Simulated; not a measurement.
A film clamped to a substrate in MgAu

These are results of DFT PBEsol, scalar-relativistic, plane waves, PAW, not measurements. The runs took a 420 eV cutoff, a Γ-centred 14×14×14 mesh and Gaussian smearing (0.15 eV). Spin–orbit coupling is left out, which can shift energies with elements as heavy as these. No spin polarisation. Energies are free energies at this smearing, counted from the undisturbed cell; pressure is positive in compression.

The undisturbed cell (as given, not relaxed at this level; it stands at -0.1 GPa, and it needn't be the usual structure):

```
Mg Au
1.0
     3.25900    0.00000    0.00000
     0.00000    3.25900    0.00000
     0.00000    0.00000    3.25900
Mg Au
1 1
Direct
  0.50000 0.50000 0.50000
  0.00000 0.00000 0.00000
```

The cell (2 atoms, V0 = 34.61 Å³) is strained by p along both x and y and by q along z, fractional coordinates fixed. τp = (1/V0) ∂E/∂p = (σxx + σyy)(1 + p)(1 + q) and τq = (1/V0) ∂E/∂q = σzz(1 + p)², with tension positive.

```
     p q  ΔE (meV/atom)  τp (GPa)  τq (GPa)
 0.000   0.000           0.00      0.10      0.05
-0.040   0.000          37.68    -18.51     -7.53
 0.040   0.000          31.32     13.61      5.49
 0.000  -0.040          10.92     -6.81     -5.26
 0.000   0.040           9.54      6.08      4.19
```

**Question.** Get the second derivatives of the energy density.

**Answer.** Central differences give A = ∂τp/∂p = 401 GPa (C11 + C22 + 2 C12), C = ∂τq/∂q = 118 GPa (C33) and the cross term B = ∂τq/∂p = 163 GPa (C13 + C23); ∂τp/∂q = 161 GPa must equal B, and any difference shows higher-order terms. Steps this large leave an error of some per cent of A or C in all of these, which can swamp a small B. The ions are clamped. In a cubic crystal C11 = C = 118, C12 = B/2 = 81 GPa and A should be 2(C11 + C12) = 399 GPa; the bulk modulus is (C11 + 2 C12)/3 = 94 GPa.

**Question.** A film of this crystal grows with z along the normal on a substrate that imposes p. How does its thickness respond, and what does the misfit cost?

**Answer.** Count p and q from the stress-free cell. A free surface needs τq = 0, so q = −(B/C) p = -1.38 p. The energy density left is (A − B²/C) p²/2 = M p², with the biaxial modulus M = 89 GPa; a misfit of 1 % costs 0.96 meV/atom, against 2.17 meV/atom if the thickness were held.

In a metal these slopes depend on the k mesh and the smearing.

Run times: 25 of the runs behind this (PBEsol single point; inputs of 2 atoms) took 2.6 to 9.1 s of wall time each (median 6.5 s), on one thread of Arm Neoverse V2. Launch command: `dft run input.yaml --threads 1 --pin off --max-ram 2560MiB --backend cpu --events-out ev --progress --plain --runs-dir out`. The hosts were shared with other jobs. The program was a development build.
